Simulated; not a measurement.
input.yaml

```yaml
crystal:
  lattice:
    - [3.46478866, 0.0, 0.0]
    - [0.0, 3.46478866, 0.0]
    - [0.0, 0.0, 3.46478866]
  atoms:
    - { symbol: In, position: [0.5, 0.5, 0.5] }
    - { symbol: Ag, position: [0.030922521, -0.0249192688, 0.0172333743] }
basis:
  ecutwfc: 420
kpoints:
  mp_grid: { grid: [10, 10, 10] }
hamiltonian:
  xc: pbe
scf:
  occupations: { method: gaussian, width: 0.1 }
output:
  forces: true
  stress: true
  eigenvalues: true
```

Launched with
```bash
dft run input.yaml --threads 1 --pin off --max-ram 1331MiB --backend cpu --events-out ev --progress --plain --runs-dir out
```

Theory: DFT PBE, scalar-relativistic, plane waves, PAW.

From the run's log, abridged (final results; tables in files aren't shown):

```
SCF 1 converged in 6 iterations: F = -13188.283171 eV  dr2 = 2.89e-8
SCF converged after 6 iterations
Free energy (F): -13188.283171 eV
Harris-Foulkes:  -13188.283171 eV  (|F-HF|=1.14e-8)
Internal energy: -13188.276819 eV  (E = F + TS)
E sigma→0 (E₀):  -13188.279995 eV
Entropy (-TS):   -0.006352 eV (-3.176 meV/atom)
Fermi energy:    14.018105 eV
--- Per-component energies (eV) ---
  E_band       = -287.017127
  E_kinetic    = 769.930402
  E_local      = -3552.907617  (includes V_loc(G=0)·N_el)
  E_nonlocal   = 446.486816
  E_hartree    = 1548.567811
  E_xc         = -400.845093
  E_vxc        = -334.984365  (∫ρ·V_xc dr)
  E_paw        = -8055.512651  (= ΣΔE_a)
  E_vpaw       = -712.672299  (= ΣTr[D̂ρ^β])
  E_aug_tail   = 0.000336  (compensation charges beyond the density's cutoff)
  E_ewald      = -3943.996824
  E_smearing   = -0.006352  (= −TS)
--- Forces (eV/Å), atoms counted from 1 ---
  atom   1  In     0.23745481    -0.19471172     0.13696699
  atom   2  Ag    -0.23747630     0.19472903    -0.13697892
--- Stress (GPa, compression-positive) ---
        3.025418      -0.451164       0.315918
       -0.451164       3.112864      -0.257835
        0.315918      -0.257835       3.200105
  P = ⅓ Tr σ = 3.1128 GPa (31.128 kbar)
--- Band table (eV; the first three rows and the last of 504) ---
  k-point 0: bands = ["-78.5759", "-42.0570", "-42.0523", "-42.0500", "-0.8812", "-0.8806", "-0.6379", "-0.6304", "-0.6296", "4.4826", "8.5256", "8.5271", "9.3425", "9.3509", "9.3521", "17.1539", "17.1682", "17.1849", "20.0904", "22.2391"]
  k-point 1: bands = ["-78.5759", "-42.0573", "-42.0528", "-42.0500", "-0.8778", "-0.8595", "-0.6438", "-0.6365", "-0.6297", "4.6199", "8.5287", "8.5577", "9.2929", "9.3025", "9.3478", "15.9660", "17.3883", "17.4030", "20.6251", "22.2693"]
  k-point 2: bands = ["-78.5758", "-42.0585", "-42.0536", "-42.0498", "-0.8703", "-0.8031", "-0.6610", "-0.6546", "-0.6258", "5.0289", "8.5367", "8.6256", "9.1675", "9.1788", "9.3425", "14.0372", "18.0200", "18.0290", "21.0280", "22.3539"]
  k-point 503: bands = ["-78.5750", "-42.0643", "-42.0596", "-42.0573", "-0.8110", "-0.8055", "-0.8049", "-0.4935", "-0.4934", "8.0685", "8.1034", "8.1040", "9.6963", "9.6979", "12.8317", "15.9077", "16.0557", "16.1885", "16.6183", "16.7549"]
```

The calculation finished and met its thresholds.

The PBE single point behind this (2 atoms in its input) took 28 s (wall time) on one thread (processor not recorded). The program was a development build.
